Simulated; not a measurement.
# Relaxing ThSb (zincblende structure)

Level of theory: DFT, PBEsol, scalar-relativistic, no spin polarisation; plane waves to 420 eV with PAW datasets, Γ-centred 8×8×8 mesh, 0.05 eV Gaussian smearing; PAW files: the program's generated set soft_2.

The start was a prototype's sites filled with these elements. The Crystallography Open Database lists the compound in space group Fm-3m (rock salt), so this is a trial structure.

Starting cell:

```
Th Sb
1.0
     0.00000    3.59349    3.59349
     3.59349    0.00000    3.59349
     3.59349    3.59349    0.00000
Th Sb
1 1
Direct
  0.00000 0.00000 0.00000
  0.25000 0.25000 0.25000
```

The first steps of the search for zero pressure:

| run | level | k-mesh | kind | V (Å³/atom) | P (GPa) | gap on the mesh (eV) |
| --- | --- | --- | --- | --- | --- | --- |
| 1 | PBEsol | 8×8×8 | fixed cell | 46.40 | -3.5 | metal |
| 2 | PBEsol | 8×8×8 | fixed cell | 45.32 | -2.6 | metal |

At which volume does PBEsol reach zero pressure?

42.78 Å³/atom, about 7.8 % under the start.

The steps that followed:

| run | level | k-mesh | kind | V (Å³/atom) | P (GPa) | E − E(final) (meV/atom) | gap on the mesh (eV) |
| --- | --- | --- | --- | --- | --- | --- | --- |
| 3 | PBEsol | 8×8×8 | fixed cell | 43.06 | -0.3 | 0.3 | metal |
| 4 | PBEsol | 8×8×8 | fixed cell | 42.78 | 0.0 | 0.0 | metal |

The cell is relaxed to zero pressure at this level.

The final structure (symmetry read at 0.01 Å). The structure is cubic, space group F-43m (No. 216). The conventional cell has a = 6.995 Å, b = 6.995 Å, c = 6.995 Å, α = 90.00°, β = 90.00°, γ = 90.00°. Th (site symmetry -43m) is surrounded by 4 Sb at 3.03 Å. Sb (site symmetry -43m) is surrounded by 4 Th at 3.03 Å. (Shells end 15 % past the nearest neighbour.)

```tsv
atom	site	symmetry	x	y	z
Th	4a	-43m	0.0000	0.0000	0.0000
Sb	4d	-43m	0.2500	0.2500	0.7500
```

At the final geometry the gap, band path included, is zero (metallic). The equation of state gives B0 = 51 GPa and B0′ = 4.2. Against the elements' standard states, run alike and uncorrected, the formation energy is 0.06 eV/atom, so this structure is unstable against them at this level. 

**Why it comes out so.**

With 27 valence electrons in the calculation's cell and no magnetic order, the bands, two electrons each, can't all be full or empty: band theory demands a metal. (Only strong correlation, outside this picture, could make a Mott insulator of it.) A formal count (Th⁴⁺, Sb³⁻) leaves 1 electron a formula unit beyond the anions' closed shells. It goes into the bands above the anion p states, which fits the metal found.

Spin–orbit coupling, which matters for such heavy elements, is left out. Spin polarisation wasn't tried.

Time and hardware: 9 of the runs behind this (PBEsol single point; inputs of 2 atoms) took 1.9 to 14 s of wall time each (median 2.7 s), on 4 threads of Arm Neoverse N1 (where recorded). Launch command of the longest: `dft run input.yaml --threads 4 --pin off --max-ram 4096MiB --backend cpu --events-out ev --progress --plain --runs-dir out`. Some hosts were shared, and the program was a development build.
